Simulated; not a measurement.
Task: TaSe$_{2}$ (CdI2 type, space group No. 164) is relaxed with plane-wave PAW LDA. What lattice parameters of the conventional cell result?

Result: a = 3.403 Å, c = 6.100 Å.

Task: Give the free coordinates with the occupied sites.

Result: In one choice of origin and axes:

```tsv
atom	site	symmetry	x	y	z
Ta	1a	-3m.	0.0000	0.0000	0.0000
Se	2d	3m.	0.3333	0.6667	0.2709
```

Task: Is it a metal or does it have a gap at this level?

Result: No gap at this level.

Space group P-3m1 (CdI2 type). The first step of the workflow began from a Materials Project structure, measured or hypothetical; the Crystallography Open Database copy checked does not list it. COD files the formula under space group No. 2, 42, 166, 186, 194, so this cell is another polymorph or a model. Whether it is the stable phase at ambient conditions was not checked. Symmetry was held in the LDA relaxation; of distortions, only those at the zone centre were tested. The run is not spin-polarised. A crystal of weakly bound layers computed without a dispersion correction: the cell and the soft elastic constants depend strongly on that. With an odd number of electrons in the cell and no spin polarisation, the count alone makes it a metal. Scalar-relativistic: spin–orbit coupling is off unless named, which matters more the heavier the elements.

Potentials: the later of the program's two PAW sets.
